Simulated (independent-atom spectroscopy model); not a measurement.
**Ion backscattering of Rb₂NbAgS₄**

Material: Rb₂NbAgS₄, density 3.506 g/cm³ (from a cell in the Crystallography Open Database). Simulated ion backscattering from a thin film (Rutherford cross sections with L'Ecuyer screening, mean atomic weights, no energy loss or resonances); ideal resolution, and atoms about as light as the ion give no peak.

Input settings:

```yaml
task: "rbs"
elements: ["Rb", "Nb", "Ag", "S"]
counts: [2, 1, 1, 4]
density: 3.506   # g/cm^3
ion: "Li"
ion_energy: 2.0   # MeV
scattering_angle: 160   # deg
```

Conditions: 2 MeV ⁷Li ions, scattering angle 160°.

```csv
energy (keV),assignment,relative intensity,kinematic factor,cross section (b/sr)
844,S,34.7,0.4218,0.721
1453,Rb,100.0,0.7267,4.15
1491,Nb,61.4,0.7456,5.10
1553,Ag,80.8,0.7767,6.70
```

Q: How do the shares of the listed intensity compare with the atomic fractions?

A: Rb: 36.1 % of the intensity, 25.0 % of the atoms; Ag: 29.2 % of the intensity, 12.5 % of the atoms; Nb: 22.2 % of the intensity, 12.5 % of the atoms; S: 12.5 % of the intensity, 50.0 % of the atoms. The Rutherford cross section grows roughly as Z².
